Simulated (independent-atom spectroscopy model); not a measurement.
# X-ray reflectivity of VO₂ / Nb / MgO

Simulated: specular X-ray reflectivity by Parratt recursion with Névot-Croce roughness and Henke factors; no beam divergence or background; θ is the grazing angle of incidence, not 2θ. Photon energy 10000 eV; layers from the top.

```
layer  density (g/cm³)  thickness (nm)  roughness of its top (nm)
  VO₂             4.27            9.16                       0.18
   Nb             7.32            38.6                       0.26
  MgO             3.58       substrate                       0.12
```

```
θ (°)  log₁₀ R
 0.07    -0.01
 0.09    -0.01
 0.11    -0.02
 0.13    -0.02
 0.15    -0.03
 0.17    -0.03
 0.19    -0.04
 0.21    -0.05
 0.23    -0.07
 0.25    -0.10
 0.27    -0.17
 0.29    -0.44
 0.31    -2.63
 0.33    -1.40
 0.35    -1.97
 0.37    -1.44
 0.39    -1.36
 0.41    -1.99
 0.43    -1.47
 0.45    -1.58
 0.47    -2.22
 0.49    -1.82
 0.51    -1.87
 0.53    -2.69
 0.55    -2.50
 0.57    -2.34
 0.59    -3.15
 0.61    -3.31
 0.63    -2.89
 0.65    -4.03
 0.67    -3.06
 0.69    -2.69
 0.71    -3.13
 0.73    -3.27
 0.75    -2.64
 0.77    -2.67
 0.79    -3.25
 0.81    -3.01
 0.83    -2.71
 0.85    -2.96
 0.87    -3.70
 0.89    -3.20
 0.91    -3.08
 0.93    -3.65
 0.95    -4.51
 0.97    -3.58
 0.99    -3.85
 1.01    -4.88
 1.03    -3.67
 1.05    -3.66
 1.07    -4.70
 1.09    -3.75
 1.11    -3.36
 1.13    -3.59
 1.15    -4.16
 1.17    -3.56
 1.19    -3.38
 1.21    -3.73
 1.23    -4.28
 1.25    -3.70
```

The reflectivity stays below one half from 0.29° on. Away from its ends the grid shows 15 minima deeper than 0.02 in log₁₀ R, and log₁₀ R is -3.7 at 1.25°. Above the critical angle this step would barely resolve the fastest fringes.
